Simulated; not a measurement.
Geometry optimisation: input, command and trajectory.

```yaml
crystal:
  lattice:
    - [4.1480182312, 0.0, 0.0]
    - [-2.0740091155, 3.5922891636, 0.0]
    - [0.0, 0.0, 6.6429081518]
  atoms:
    - { symbol: P, position: [0.3333333333, 0.6666666667, 0.0] }
    - { symbol: P, position: [0.6666666667, 0.3333333333, 0.5] }
    - { symbol: S, position: [0.3333333333, 0.6666666667, 0.3821] }
    - { symbol: S, position: [0.6666666667, 0.3333333333, 0.8821] }
basis:
  ecutwfc: 420
kpoints:
  mp_grid: { grid: [6, 6, 4] }
hamiltonian:
  xc: pbe
scf:
  occupations: { method: gaussian, width: 0.1 }
  lower_state_search: "off"
output:
  forces: true
  stress: true
  eigenvalues: true
relax:
  adjacent_minimum: "off"
  f_tol: 0.04
  max_steps: 70
  cell: { stress_tol: 0.4 }
```

```bash
dft run input.yaml --threads 1 --pin off --max-ram 2560MiB --backend cpu --events-out ev --progress --plain --runs-dir out
```

All numbers below come from an electronic-structure code, DFT PBE, scalar-relativistic, plane waves, PAW.

Of 25 frames 10 are shown, positions in Å and forces in eV/Å; the SCF threshold varies from step to step. Steps run on the plane waves of an earlier cell, with a Pulay correction in the pressure. The basis is chosen afresh for the last frame, the zero of the energies, and at times for earlier ones too; energy and pressure step there, also at an unchanged geometry. The mark taken_back stands on steps that the optimiser undid.

```xyz
4
Lattice="4.1480 0.0000 0.0000 -2.0740 3.5923 0.0000 0.0000 0.0000 6.6429" Properties=species:S:1:pos:R:3:forces:R:3 pbc="T T T" step=1 free_energy_over_end_meV_per_atom=432.47 pressure_GPa=-3.02
P     0.0000    2.3949    0.0000    0.0000    0.0000   -0.7686
P     2.0740    1.1974    3.3215    0.0000    0.0000   -0.7686
S     0.0000    2.3949    2.5383    0.0000    0.0000    0.7687
S     2.0740    1.1974    5.8597    0.0000    0.0000    0.7687
4
Lattice="4.1107 0.0000 0.0000 -2.0554 3.5600 0.0000 0.0000 0.0000 5.8337" Properties=species:S:1:pos:R:3:forces:R:3 pbc="T T T" step=4 free_energy_over_end_meV_per_atom=248.05 pressure_GPa=-0.22
P     0.0000    2.3733   -0.3403    0.0000    0.0000   -0.0140
P     2.0554    1.1867    2.5766    0.0000    0.0000   -0.0140
S     0.0000    2.3733    2.5693    0.0000    0.0000    0.0140
S     2.0554    1.1867    5.4862    0.0000    0.0000    0.0140
4
Lattice="4.2148 0.0000 0.0000 -2.1074 3.6502 0.0000 0.0000 0.0000 5.1823" Properties=species:S:1:pos:R:3:forces:R:3 pbc="T T T" step=6 free_energy_over_end_meV_per_atom=186.01 pressure_GPa=-0.22
P     0.0000    2.4334   -0.3447    0.0000    0.0000   -0.0448
P     2.1074    1.2167    2.2464    0.0000    0.0000   -0.0448
S     0.0000    2.4334    2.3249    0.0000    0.0000    0.0448
S     2.1074    1.2167    4.9161    0.0000    0.0000    0.0448
4
Lattice="4.3775 0.0000 0.0000 -2.1887 3.7910 0.0000 0.0000 0.0000 4.7939" Properties=species:S:1:pos:R:3:forces:R:3 pbc="T T T" step=9 free_energy_over_end_meV_per_atom=141.83 pressure_GPa=-0.81
P     0.0000    2.5273   -0.2849    0.0000    0.0000   -0.0074
P     2.1887    1.2637    2.1121    0.0000    0.0000   -0.0074
S     0.0000    2.5273    2.1166    0.0000    0.0000    0.0074
S     2.1887    1.2637    4.5136    0.0000    0.0000    0.0074
4
Lattice="4.3373 0.0000 0.0000 -2.1687 3.7562 0.0000 0.0000 0.0000 4.8615" Properties=species:S:1:pos:R:3:forces:R:3 pbc="T T T" step=12 free_energy_over_end_meV_per_atom=141.15 pressure_GPa=0.13 taken_back
P     0.0000    2.5042   -0.3547    0.0000    0.0000   -0.0974
P     2.1687    1.2521    2.0760    0.0000    0.0000   -0.0974
S     0.0000    2.5042    2.2123    0.0000    0.0000    0.0974
S     2.1687    1.2521    4.6431    0.0000    0.0000    0.0974
4
Lattice="4.3864 0.0000 0.0000 -2.1932 3.7987 0.0000 0.0000 0.0000 4.8111" Properties=species:S:1:pos:R:3:forces:R:3 pbc="T T T" step=14 free_energy_over_end_meV_per_atom=122.72 pressure_GPa=1.90
P     0.0000    2.5325   -0.4019    0.0000    0.0000   -0.1926
P     2.1932    1.2662    2.0037    0.0000    0.0000   -0.1926
S     0.0000    2.5325    2.2402    0.0000    0.0000    0.1926
S     2.1932    1.2662    4.6457    0.0000    0.0000    0.1926
4
Lattice="4.5077 0.0000 0.0000 -2.2539 3.9038 0.0000 0.0000 0.0000 4.9614" Properties=species:S:1:pos:R:3:forces:R:3 pbc="T T T" step=17 free_energy_over_end_meV_per_atom=94.00 pressure_GPa=1.55
P     0.0000    2.6025   -0.5058    0.0000    0.0000   -0.3202
P     2.2539    1.3013    1.9749    0.0000    0.0000   -0.3202
S     0.0000    2.6025    2.4016    0.0000    0.0000    0.3202
S     2.2539    1.3013    4.8823    0.0000    0.0000    0.3202
4
Lattice="4.7234 0.0000 0.0000 -2.3617 4.0905 0.0000 0.0000 0.0000 5.5570" Properties=species:S:1:pos:R:3:forces:R:3 pbc="T T T" step=20 free_energy_over_end_meV_per_atom=33.91 pressure_GPa=1.29
P     0.0000    2.7270   -0.7505    0.0000    0.0000    0.4281
P     2.3617    1.3635    2.0280    0.0000    0.0000    0.4281
S     0.0000    2.7270    2.8739    0.0000    0.0000   -0.4280
S     2.3617    1.3635    5.6524    0.0000    0.0000   -0.4280
4
Lattice="4.5474 0.0000 0.0000 -2.2737 3.9381 0.0000 0.0000 0.0000 6.2213" Properties=species:S:1:pos:R:3:forces:R:3 pbc="T T T" step=22 free_energy_over_end_meV_per_atom=2.32 pressure_GPa=0.45
P     0.0000    2.6254   -0.9531    0.0000    0.0000    0.2294
P     2.2737    1.3127    2.1576    0.0000    0.0000    0.2294
S     0.0000    2.6254    3.3302    0.0000    0.0000   -0.2294
S     2.2737    1.3127    6.4409    0.0000    0.0000   -0.2294
4
Lattice="4.5180 0.0000 0.0000 -2.2590 3.9127 0.0000 0.0000 0.0000 6.2971" Properties=species:S:1:pos:R:3:forces:R:3 pbc="T T T" step=25 free_energy_over_end_meV_per_atom=0.00 pressure_GPa=0.00
P     0.0000    2.6085   -0.9703    0.0000    0.0000   -0.0327
P     2.2590    1.3042    2.1782    0.0000    0.0000   -0.0327
S     0.0000    2.6085    3.3764    0.0000    0.0000    0.0327
S     2.2590    1.3042    6.5249    0.0000    0.0000    0.0327
```

The start puts this composition into another compound's structure type, which needn't suit it. At the end the space group is P6_3mc (tolerance 0.05 Å).

The k mesh is coarse.

Time and hardware: the PBE cell relaxation behind this (4 atoms in its input) took 2.8 min of wall time on one thread (processor not recorded). The program was a development build.
